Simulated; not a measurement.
Fe$_{3}$SiTe$_{2}$:
```xyz
6
Lattice="3.9682 0.0000 0.0000 -1.9841 3.4365 0.0000 0.0000 0.0000 37.0000" Properties=species:S:1:pos:R:3 pbc="T T F"
Fe     0.0000     0.0000    19.7137
Fe     0.0000     0.0000    17.2863
Fe     0.0000     2.2910    18.5000
Si     1.9841     1.1455    18.5000
Te     0.0000     2.2910    21.0749
Te     0.0000     2.2910    15.9251
```
The run is spin-polarised; directions of the spins, atom by atom: ↑ ↑ ↑ 0 0 0.
Free-standing layer in the xy plane with vacuum along z and no interaction between images.

Relaxed with PBE.

All from plane-wave PAW PBE, unless another level is named. Give the electronic character.

metallic.

And the work function?

4.00 eV.

Space group P-6m2 (Fe3GeTe2-type). The layer was typed in or built on a layer type; whether it exists free-standing was not checked. The PBE relaxation kept the symmetry of its start; whether a distortion lowers the energy is not shown. The final state is ferromagnetic, chosen from 2 collinear starts compared on coarse meshes (ties went to the first, and starts can fall back to one state), not a proven ground state. No Hubbard U is applied. Scalar-relativistic: spin–orbit coupling is off unless named, which matters more the heavier the elements.

Potentials: the later of the program's two PAW sets.
